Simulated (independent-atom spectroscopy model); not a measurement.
Simulated ion backscattering from a thin film (Rutherford cross sections with L'Ecuyer screening, mean atomic weights, no energy loss or resonances); ideal resolution, and atoms about as light as the ion give no peak. Conditions: 2 MeV ⁷Li ions, scattering angle 170°.

Q: Which composition gives this spectrum?

| energy (keV) | relative intensity |
| --- | --- |
| 92 | 0.45 |
| 1518 | 100.0 |
| 1639 | 86.8 |

In this model the signal per atom, relative to the largest, is 0.00258 for the peak at 92, 0.576 for the peak at 1518, 1.00 for the peak at 1639.

A. CeB₂Ru
B. Ce₂BRu
C. CeB₂Ru₃
D. CeB₂Ru₂

A: D. Assignments: 92 B, 1518 Ru, 1639 Ce. Intensity over signal per atom gives B 0.45/0.00258 ≈ 170, Ru 100.0/0.576 ≈ 170, Ce 86.8/1.00 ≈ 87, in the ratio 2 : 2 : 1.
